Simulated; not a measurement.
HfGeO₃:
```
CELL_PARAMETERS angstrom
      4.01590     0.00000     0.00000
      0.00000     4.01590     0.00000
      0.00000     0.00000     4.25186
ATOMIC_POSITIONS crystal
  Hf 0.50000 0.50000 0.56782
  Ge 0.00000 0.00000 0.19397
  O  0.00000 0.50000 0.45562
  O  0.50000 0.00000 0.45562
  O  0.50000 0.50000 0.01716
```

Relaxed with r²SCAN. Independent-particle spectrum: no excitons, no local fields, no scissors shift; 0.1 eV broadening; ε₁ of the summed bands alone.

Question: Tabulate the dielectric function from plane-wave PAW r²SCAN.

Answer: 

```csv
E (eV),ε₁ xx,ε₂ xx,ε₁ zz,ε₂ zz
0.0,5.55,0.00,5.07,0.00
0.3,5.56,0.00,5.08,0.00
0.6,5.59,0.00,5.11,0.00
0.9,5.65,0.00,5.16,0.00
1.2,5.74,0.00,5.24,0.00
1.5,5.86,0.00,5.35,0.00
1.8,6.02,0.00,5.50,0.00
2.1,6.23,0.00,5.72,0.00
2.4,6.54,0.00,6.09,0.00
2.7,7.08,0.06,7.10,0.47
3.0,7.55,0.52,6.48,1.68
3.3,7.91,0.86,6.06,1.59
3.6,8.66,1.21,6.09,1.54
3.9,9.53,2.65,6.34,1.64
4.2,9.54,4.97,6.69,2.10
4.5,5.80,5.82,6.28,2.61
4.8,7.03,3.44,6.85,3.04
5.1,8.16,4.77,5.68,3.44
5.4,9.16,6.18,5.91,3.08
5.7,7.33,10.00,6.59,3.31
6.0,4.00,10.57,7.62,4.28
6.3,1.38,9.71,6.25,6.44
6.6,0.47,7.49,4.64,5.68
6.9,-0.74,6.80,6.11,7.04
7.2,0.03,5.16,2.74,7.18
7.5,0.31,4.78,3.09,6.96
7.8,0.98,5.08,0.93,8.87
8.1,-0.20,5.30,-0.98,5.09
8.4,-0.56,4.59,-0.14,4.85
8.7,-0.53,3.98,-0.13,3.11
9.0,-0.82,4.00,2.05,2.90
9.3,-0.77,3.16,3.59,5.03
9.6,-0.48,2.71,-0.23,6.83
9.9,-0.18,2.63,-0.43,4.53
10.2,0.08,3.15,-0.33,4.83
10.5,-0.79,2.44,-0.58,4.73
10.8,-0.06,1.78,-1.97,3.79
11.1,0.34,2.11,-1.35,2.62
11.4,0.04,2.33,-1.02,2.51
11.7,-0.01,2.18,-1.09,2.03
12.0,0.25,2.10,-0.05,2.10
```

Question: From ε at 3.7 eV (xx: 9.08 + 1.56i), find n, k, the normal reflectivity and the absorption coefficient.

Answer: n = 3.02, k = 0.258, R = 26 %, α = 2kE/ħc = 97000 cm⁻¹.

With all bands, ε∞ without local fields is 5.73 (xx = yy), 5.25 (zz).

Space group P4mm. The start of the workflow was typed in or built on a structure type; neither database checked (COD, Materials Project) lists it. Its standing as an ambient phase is unchecked. The r²SCAN relaxation kept the symmetry of its start; its stability against distortions is not shown here. No spin polarisation was allowed. Scalar-relativistic: spin–orbit coupling is off unless named, which matters more the heavier the elements.

Potentials: the earlier of the program's two PAW sets. The files were generated under PBE; for other functionals the program regenerates the frozen cores, and for LDA and PBEsol the local potential too.
